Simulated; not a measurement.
Data:

Zn3GaNO3:
```
CELL_PARAMETERS angstrom
      3.25343     0.00000     0.00000
     -1.62672     2.81755     0.00000
      0.00000     0.00000    10.36913
ATOMIC_POSITIONS crystal
  Ga 0.33333 0.66667 0.01271
  N  0.33333 0.66667 0.18875
  Zn 0.66667 0.33333 0.24585
  O  0.66667 0.33333 0.44452
  Zn 0.33333 0.66667 0.49177
  O  0.33333 0.66667 0.69114
  Zn 0.66667 0.33333 0.73657
  O  0.66667 0.33333 0.93839
```

This is the PBEsol-relaxed structure.

Question: All from the unnamed program at the PBEsol level (PAW), unless another level is named. Give the electronic character.

Answer: metallic (no gap).

Question: What about the density of states at the Fermi level?

Answer: 0.14 states/eV per atom (mean over ±0.08 eV).

Question: What about the formation energy from the elements (no fitted shifts)?

Answer: -1.08 eV/atom.

Question: Give the gap with spin–orbit coupling.

Answer: none (metallic).

Space group P3m1. The start of the workflow was typed in or built on a structure type; neither database checked (COD, Materials Project) lists it. Its standing as an ambient phase is unchecked. The cell was relaxed with PBEsol under the symmetry of its start; of distortions, only those at the zone centre were tested. The references are the lowest solids computed at this level, not always the standard phases (solids in place of the gases). Scalar-relativistic: spin–orbit coupling is off unless named, which matters more the heavier the elements.

Potentials: the earlier of the program's two PAW sets. The files were generated under PBE; for other functionals the program regenerates the frozen cores, and for LDA and PBEsol the local potential too.
